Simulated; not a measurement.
An input and the part of its output that reports the observables at the nuclei.

The cell is a diffraction structure from the COD, relaxed with PBE at fixed cell and then changed (atom 6 (Na) replaced by Tl, ions relaxed).

```yaml
crystal:
  lattice:
    - [7.5181, 0.0, 0.0]
    - [0.0, 7.5181, 0.0]
    - [0.0, 0.0, 5.36]
  atoms:
    - { symbol: Na, position: [0.5, 0.0, 0.3583709896] }
    - { symbol: Na, position: [0.0, 0.5, 0.6416290104] }
    - { symbol: Na, position: [0.75, 0.25, 0.0] }
    - { symbol: Na, position: [0.25, 0.25, 0.0] }
    - { symbol: Na, position: [0.25, 0.75, 0.0] }
    - { symbol: Tl, position: [0.75, 0.75, 0.0] }
    - { symbol: W, position: [0.0, 0.0, 0.5] }
    - { symbol: W, position: [0.5, 0.5, 0.5] }
    - { symbol: Cl, position: [0.5, 0.0, 0.8419851682] }
    - { symbol: Cl, position: [0.0, 0.5, 0.1580148318] }
    - { symbol: O, position: [0.8093580868, 0.0, 0.2988253796] }
    - { symbol: O, position: [0.5, 0.3093580868, 0.2988253796] }
    - { symbol: O, position: [0.1906419132, 0.0, 0.2988253796] }
    - { symbol: O, position: [0.5, 0.6906419132, 0.2988253796] }
    - { symbol: O, position: [0.3093580868, 0.5, 0.7011746204] }
    - { symbol: O, position: [0.0, 0.1906419132, 0.7011746204] }
    - { symbol: O, position: [0.6906419132, 0.5, 0.7011746204] }
    - { symbol: O, position: [0.0, 0.8093580868, 0.7011746204] }
kpoints:
  mp_grid: { grid: [3, 3, 4] }
scf:
  occupations: { method: fermi_dirac, width: 0.02 }
hamiltonian:
  xc: pbe
  pseudopotentials: { kind: paw }
output:
  forces: true
  stress: true
  populations: true
  efg:
    quadrupole_moments_barn: { Na: 0.104, Cl: -0.08112, O: -0.02558 }
    contact_densities: true
relax:
  f_tol: 0.02
  max_steps: 60
```

```sh
dft run input.yaml --threads 2 --pin off --max-ram 5120MiB --backend cpu --events-out ev --progress --plain --runs-dir out
```

The run relaxes the ions first, and the block belongs to the relaxed positions.

Of the output, the block on the nuclei alone is shown; the set-up, the SCF iterations, energies, forces and stress are cut. One atom of each set with nearly equal values is shown.

```
--- PAW observables at the nuclei: V_zz in 10²¹ V/m², potentials from the cell's mean, atoms counted from 1 ---
  atom   1  Na V_zz =    +0.648841   η = 0.1641   by run symmetry: allowed   C_q = +1.6316 MHz
            electrostatic potential = -979.455647 V   contact ρ = 5904.498873 e/Å³
  atom   3  Na V_zz =    +0.603869   η = 0.7866   by run symmetry: allowed   C_q = +1.5186 MHz
            electrostatic potential = -978.601115 V   contact ρ = 5904.113787 e/Å³
  atom   4  Na V_zz =    +0.468601   η = 0.9499   by run symmetry: allowed   C_q = +1.1784 MHz
            electrostatic potential = -979.505829 V   contact ρ = 5904.507965 e/Å³
  atom   6  Tl V_zz =    -8.942897   η = 0.2916   by run symmetry: allowed
            electrostatic potential = -17128.285190 V   contact ρ = 15284088.027847 e/Å³
  atom   7  W  V_zz =   +10.853084   η = 0.4960   by run symmetry: allowed
            electrostatic potential = -14798.469556 V   contact ρ = 8822197.521804 e/Å³
  atom   9  Cl V_zz =    -2.078999   η = 0.0649   by run symmetry: allowed   C_q = +4.0779 MHz
            electrostatic potential = -1775.953513 V   contact ρ = 24093.452274 e/Å³
  atom  11  O  V_zz =    +1.429035   η = 0.7868   by run symmetry: allowed   C_q = -0.8839 MHz
            electrostatic potential = -620.914254 V   contact ρ = 2158.779989 e/Å³
  atom  12  O  V_zz =    +1.482236   η = 0.4718   by run symmetry: allowed   C_q = -0.9168 MHz
            electrostatic potential = -620.998671 V   contact ρ = 2158.407189 e/Å³
```

The relaxation (6 steps) took 77 s of wall time (2.4 min of CPU time) and 0.86 GiB at its peak, on 2 threads of Arm Neoverse V2 (aarch64; 32 cores open to the job, memory cap 5.0 GiB, no GPU), a shared host with a load of 0.7 a core.

At this cell the principal stresses reach 5 GPa in size with PBE, which can matter for small gradients. Spin–orbit coupling is left out, which by the program's warning shifts gradients at and beside heavy atoms such as Tl by some per cent, and by up to a factor of two.
